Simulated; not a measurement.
LiTbCu$_{2}$P$_{2}$:
```xyz
6
Lattice="3.9681 0.0000 0.0000 -1.9840 3.4364 0.0000 0.0000 0.0000 6.6029" Properties=species:S:1:pos:R:3 pbc="T T T"
Li     0.0000     0.0000     3.3014
Tb     0.0000     0.0000     0.0000
Cu     0.0000     2.2910     4.3913
Cu     1.9840     1.1455     2.2115
P      0.0000     2.2910     1.7414
P      1.9840     1.1455     4.8615
```
The run started spin-polarised and ended ferromagnetic.

Relaxed with r²SCAN. Special points in fractions of this cell's reciprocal vectors: Γ (0.000, 0.000, 0.000); M (0.500, 0.000, 0.000); K (0.333, 0.333, 0.000); A (0.000, 0.000, 0.500); L (0.500, 0.000, 0.500); H (0.333, 0.333, 0.500).

List the band energies nearest the Fermi level at these points for plane-wave PAW r²SCAN.

In eV from the Fermi level; about four levels below and three above (degenerate sets whole), none deeper than 8.9 eV; points with the same levels are listed once.

```tsv
k	below	above
Γ ↑	-3.40 -3.40 -1.35 -1.35 -0.05	0.42 0.42 0.99
M ↑	-2.86 -2.62 -2.57 -1.99	0.62 2.87 3.04
K ↑	-3.25 -3.25 -2.47 -2.41 -2.41	2.81 2.81 2.82
A ↑	-1.10 -1.10 -0.31 -0.31	0.85 1.35 1.35
L ↑	-2.76 -1.33 -0.58 -0.34	2.53 2.85 3.01
H ↑	-3.33 -3.33 -2.69 -1.82 -1.82	1.52 1.52 2.79
Γ ↓	-1.00 -0.70 -0.27 -0.27	0.99 1.14 1.14
M ↓	-2.60 -2.48 -1.90 -0.88	0.39 0.41 0.44
K ↓	-2.45 -2.34 -2.34 -0.86	0.38 0.38 0.40
A ↓	-0.89 -0.89 -0.67 -0.67	0.39 0.76 0.76
L ↓	-1.44 -0.92 -0.82 -0.06	0.38 0.51 0.55
H ↓	-2.67 -1.79 -1.79 -0.86	0.37 0.37 0.40
```

Space group P-3m1. The workflow started from a Materials Project entry (that database holds measured and hypothetical structures alike); the Crystallography Open Database copy checked does not list it. Its standing as an ambient phase is unchecked. The cell was relaxed with r²SCAN under the symmetry of its start; whether a distortion lowers the energy is not shown. The final state is ferromagnetic, the only order run, not a proven ground state. Caveat: open 4f shells can settle in a state that is not the lowest. Other orbital occupations within this spin state were not tried. No Hubbard U is applied. A small band overlap can be real or an error of a semilocal functional. The Fermi level of a semimetal is unsure by some 0.05 eV on such meshes. Scalar-relativistic: spin–orbit coupling is off unless named, which matters more the heavier the elements.

Potentials: the later of the program's two PAW sets.
